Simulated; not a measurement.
NiH2Si2:
```
CELL_PARAMETERS angstrom
      3.93036     0.00000     0.00000
     -1.96518     3.40380     0.00000
      0.00000     0.00000    34.00000
ATOMIC_POSITIONS crystal
  H  0.33333 0.66667 0.44240
  Si 0.33333 0.66667 0.48643
  Ni 0.00000 0.00000 0.50000
  Si 0.66667 0.33333 0.51357
  H  0.66667 0.33333 0.55760
```
The layer is periodic in x and y and isolated along z.

Relaxed with r²SCAN+D4. r²SCAN+D4 (plane waves, PAW) gives a gap of 0.16 eV.

Q: What gap does HSE06 give on the same cell (PAW)?

A: 0.29 eV, 0.14 eV more. The hybrid was solved on a coarser mesh and at special points; its gap is the smallest among all of these.

```tsv
k	v1 r²SCAN+D4	c1 r²SCAN+D4	v1 HSE06	c1 HSE06
Γ	0.00	0.17	0.00	0.33
M	-2.16	0.47	(withheld)	(withheld)
K	-2.29	0.50	(withheld)	(withheld)
```

Q: Top valence (v1) and lowest conduction level (c1) in eV from each method's valence maximum (which need not be a listed point): supply the withheld HSE06 values.

A: 
- K, v1 HSE06: -3.54
- K, c1 HSE06: 0.73
- M, v1 HSE06: -3.31
- M, c1 HSE06: 0.67

Cost on shared cores: the r²SCAN+D4 run (SCF on a 12×12×1 mesh, then bands and DOS) around 2.3 core-minutes (rough), the HSE06 run (SCF on 6×6×1, then a few points) roughly 6 core-minutes; the tasks are unlike.

Space group P-3m1 (H-capped MSi2 (111) trilayer-type). The layer was typed in or built on a layer type; whether it exists free-standing was not checked. The cell was relaxed with r²SCAN+D4 under the symmetry of its start; whether a distortion lowers the energy is not shown. The workflow began spin-polarised and lost its moments. The cell computed holds one magnetic atom, so no antiferromagnetic order was within reach.

Potentials: the later of the program's two PAW sets.
